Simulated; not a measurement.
Input file for the program:

Input:
```yaml
crystal:
  lattice:
    - [-3.1811121644, 5.7261365329, 2.5637745088]
    - [3.1811121644, -5.7261365329, 2.5637745088]
    - [3.1811121644, 5.7261365329, -2.5637745088]
  atoms:
    - { symbol: Ni, position: [0.75, 0.75, 0.0] }
    - { symbol: Ni, position: [0.25, 0.25, 0.0] }
    - { symbol: Te, position: [0.3559851493, 0.7214414984, 0.0774266477] }
    - { symbol: Te, position: [0.6440148507, 0.2785585016, 0.9225733523] }
    - { symbol: Te, position: [0.1440148507, 0.2214414984, 0.3654563491] }
    - { symbol: Te, position: [0.8559851493, 0.7785585016, 0.6345436509] }
    - { symbol: Pd, position: [0.6047687529, 0.8679348989, 0.4727036518] }
    - { symbol: Pd, position: [0.3952312471, 0.1320651011, 0.5272963482] }
    - { symbol: Pd, position: [0.8952312471, 0.3679348989, 0.263166146] }
    - { symbol: Pd, position: [0.1047687529, 0.6320651011, 0.736833854] }
kpoints:
  mp_grid: { grid: [10, 10, 10] }
hamiltonian:
  xc: r2scan
  pseudopotentials: { kind: paw }
scf:
  occupations: { method: gaussian, width: 0.05 }
relax:
  f_tol: 0.01
  max_steps: 60
  cell: { stress_tol: 0.015 }
output: { eigenvalues: true }
```

Output (shortened):

```
Pseudopotential: Ni, paw, valence charge 18
Pseudopotential: Te, paw, valence charge 16
Pseudopotential: Pd, paw, valence charge 18
Functional definition: r2SCAN
Crystal: 10 atoms, lattice volume = 186.802 Å³
Basis set: ecut = 500 eV, 4735 PW (Γ), exchange–correlation on 216×216×216 points (64 copies of the dense FFT grid, shifted against one another)
Bands: 104, of which v1, the nominal top of the filled ones, is band 86 counted from 1 (85 counted from 0)
Symmetry: 8 space group operations
Space group: Ibam (ITA 72), of the structure as read, at distance tolerance 5.7e-5 Å
k-points: 171 of 1000
SCF 1 converged in 11 iterations: F = -67615.859401 eV  dr2 = 3.33e-8
relax step   1: F+E_penalty+E_count = -67615.85940148 eV  Δ(F+E_penalty+E_count) = +0.000e0 eV  max|allowed force component| = 1.267e-2 eV/Å  Δτ_max = 0.0000 Å  P = -0.007 GPa  Ω = 186.802 Å³  (11 SCF iters, dr2 threshold 1.00e-7 eV, accepted)
Crystal: 10 atoms, lattice volume = 186.707 Å³
Basis set: ecut = 500 eV, 4731 PW (Γ), exchange–correlation on 216×216×216 points (64 copies of the dense FFT grid, shifted against one another)
SCF 2 converged in 8 iterations: F = -67615.859747 eV  dr2 = 1.28e-8
relax step   2: F+E_penalty+E_count = -67615.85974681 eV  Δ(F+E_penalty+E_count) = -3.453e-4 eV  max|allowed force component| = 1.484e-2 eV/Å  Δτ_max = 0.0046 Å  P = -0.002 GPa  Ω = 186.707 Å³  energy of the carried Pulay correction = +8.043e-5 eV  (8 SCF …
Crystal: 10 atoms, lattice volume = 186.882 Å³
SCF 3 converged in 9 iterations: F = -67615.859756 eV  dr2 = 1.06e-8
relax step   3: F+E_penalty+E_count = -67615.85975639 eV  Δ(F+E_penalty+E_count) = -9.583e-6 eV  max|allowed force component| = 6.141e-3 eV/Å  Δτ_max = 0.0021 Å  P = -0.034 GPa  Ω = 186.882 Å³  energy of the carried Pulay correction = -6.832e-5 eV  (9 SCF …
Crystal: 10 atoms, lattice volume = 186.810 Å³
Basis set: ecut = 500 eV, 4723 PW (Γ), exchange–correlation on 216×216×216 points (64 copies of the dense FFT grid, shifted against one another)
SCF 4 converged in 8 iterations: F = -67615.859816 eV  dr2 = 1.75e-9
relax step   4: F+E_penalty+E_count = -67615.85981615 eV  Δ(F+E_penalty+E_count) = -5.975e-5 eV  max|allowed force component| = 7.013e-3 eV/Å  Δτ_max = 0.0015 Å  P = +0.045 GPa  Ω = 186.810 Å³  energy of the carried Pulay correction = -6.787e-6 eV  (8 SCF …
Crystal: 10 atoms, lattice volume = 186.855 Å³
SCF 5 converged in 12 iterations: F = -67615.859815 eV  dr2 = 8.89e-13
relax step   5: F+E_penalty+E_count = -67615.85981474 eV  Δ(F+E_penalty+E_count) = -5.835e-5 eV  max|allowed force component| = 1.188e-3 eV/Å  Δτ_max = 0.0007 Å  P = +0.001 GPa  Ω = 186.855 Å³  energy of the carried Pulay correction = -4.521e-5 eV  (12 SCF iters, accepted)
Crystal: 10 atoms, lattice volume = 186.855 Å³
SCF 6 converged in 7 iterations: F = -67615.859857 eV  dr2 = 8.52e-13
relax step   6: F+E_penalty+E_count = -67615.85985652 eV  Δ(F+E_penalty+E_count) = -4.178e-5 eV  max|allowed force component| = 1.184e-3 eV/Å  Δτ_max = 0.0000 Å  P = +0.001 GPa  Ω = 186.855 Å³  stress off target by 5.55e-3 GPa  SCF on the basis re-selected at …
SCF converged after 7 iterations
Free energy (F): -67615.859857 eV
Harris-Foulkes:  -67615.859857 eV  (|F-HF|=2.91e-11)
Internal energy: -67615.853680 eV  (E = F + TS)
E sigma→0 (E₀):  -67615.856768 eV
Entropy (-TS):   -0.006177 eV (-0.618 meV/atom)
Fermi energy:    15.749811 eV
--- Per-component energies (eV) ---
  E_band       = -2352.174545
  E_kinetic    = 3359.762051
  E_local      = -21590.720378  (includes V_loc(G=0)·N_el)
  E_nonlocal   = 927.806885
  E_hartree    = 10279.379070
  E_xc         = -1260.124596
  E_vxc        = -1612.202165  (∫ρ·V_xc dr)
  E_paw        = -37140.755688  (= ΣΔE_a)
  E_vpaw       = -4108.764128  (= ΣTr[D̂ρ^β])
  E_aug_tail   = 0.000732  (compensation charges beyond the density's cutoff)
  E_vtau       = 113.184329  (kinetic-family band-sum trace: ∫τ·v_τ [+ j·A + Jᵃ·Aᵃ] dr)
  E_ewald      = -22189.932694
  E_core_change = -1.269062  (= ΣΔE_core)
  E_smearing   = -0.006177  (= −TS)
  E_closure    =  0.000000  (closes the sum)
  Σ components = -67615.859857   (vs F -67615.859857, Δ=0.00e0)
--- Forces (eV/Å), atoms counted from 1 ---
  atom   1  Ni     0.00000000     0.00000000     0.00000000
  atom   2  Ni     0.00000000     0.00000000     0.00000000
  atom   3  Te     0.00003413    -0.00034205     0.00000000
  atom   4  Te    -0.00003413     0.00034205     0.00000000
  atom   5  Te     0.00003413     0.00034205     0.00000000
  atom   6  Te    -0.00003413    -0.00034205     0.00000000
  atom   7  Pd    -0.00118396    -0.00062475     0.00000000
  atom   8  Pd     0.00118396     0.00062475     0.00000000
  atom   9  Pd    -0.00118396     0.00062475     0.00000000
  atom  10  Pd     0.00118396    -0.00062475     0.00000000
  max |Σ_I F_I| component: 1.30e-18 eV/Å
--- Stress (GPa, compression-positive) ---
        0.004728       0.000000       0.000000
        0.000000       0.003402       0.000000
        0.000000       0.000000      -0.005547
  P = ⅓ Tr σ = 0.0009 GPa (0.009 kbar)
--- Band table (eV; the first three rows and the last of 171) ---
  k-point 0: bands = ["-91.2003", "-91.1921", "-71.2495", "-71.2449", "-71.2445", "-71.2409", "-50.2256", "-50.2167", "-50.1754", "-50.0839", "-50.0828", "-50.0740", "-36.2608", "-36.2496", "-36.2488", "-36.2432", "-36.2309", "-36.2282", "-36.2068", …
  k-point 1: bands = ["-91.2003", "-91.1921", "-71.2495", "-71.2449", "-71.2445", "-71.2409", "-50.2256", "-50.2167", "-50.1754", "-50.0839", "-50.0829", "-50.0740", "-36.2608", "-36.2496", "-36.2488", "-36.2432", "-36.2309", "-36.2282", "-36.2068", …
  k-point 2: bands = ["-91.2003", "-91.1921", "-71.2495", "-71.2449", "-71.2445", "-71.2409", "-50.2256", "-50.2167", "-50.1754", "-50.0839", "-50.0829", "-50.0740", "-36.2608", "-36.2495", "-36.2488", "-36.2432", "-36.2309", "-36.2283", "-36.2068", …
  k-point 170: bands = ["-91.2003", "-91.1921", "-71.2495", "-71.2449", "-71.2445", "-71.2409", "-50.2256", "-50.2167", "-50.1754", "-50.0839", "-50.0829", "-50.0740", "-36.2609", "-36.2494", "-36.2488", "-36.2432", "-36.2308", "-36.2282", "-36.2067", …
--- Relaxed structure (5 steps of the walk, 4 accepted, 1 SCFs on fresh bases) ---
  F+E_penalty+E_count = -67615.85985652 eV   max|allowed force component| = 1.184e-3 eV/Å   (the final SCF, on the basis selected at the relaxed cell)
  cell:  # Å, volume = 186.8549 Å³
    - [-3.1791222427109607, 5.744241063613882, 2.558023562892898]
    - [3.1791222427109607, -5.744241063613882, 2.558023562892898]
    - [3.1791222427109607, 5.744241063613882, -2.558023562892898]
  atoms:
    - { symbol: Ni, position: [0.75, 0.75, 0.0] }
    - { symbol: Ni, position: [0.25, 0.25, 0.0] }
    - { symbol: Te, position: [0.3559131760113814, 0.7210303703960899, 0.07694354640747125] }
    - { symbol: Te, position: [0.6440868239886186, 0.27896962960391014, 0.923056453592529] }
    - { symbol: Te, position: [0.14408682398861858, 0.22103037039608983, 0.3651171943847084] }
    - { symbol: Te, position: [0.8559131760113817, 0.7789696296039103, 0.6348828056152918] }
    - { symbol: Pd, position: [0.6045390322693357, 0.8683335470958382, 0.4728725793651742] }
    - { symbol: Pd, position: [0.39546096773066436, 0.13166645290416154, 0.5271274206348259] }
    - { symbol: Pd, position: [0.8954609677306644, 0.36833354709583843, 0.26379451482650285] }
    - { symbol: Pd, position: [0.10453903226933574, 0.6316664529041615, 0.7362054851734972] }
```

Cost: very roughly 50 core-minutes on shared cores.

The first step of the workflow began from a Materials Project structure, measured or hypothetical; the Crystallography Open Database copy checked does not list it. Whether it is the stable phase at ambient conditions was not checked. The r²SCAN relaxation kept the symmetry of its start; its stability against distortions is not shown here. The run is not spin-polarised. Scalar-relativistic: spin–orbit coupling is off unless named, which matters more the heavier the elements.

Potentials: the later of the program's two PAW sets.

The program is a plane-wave DFT code.
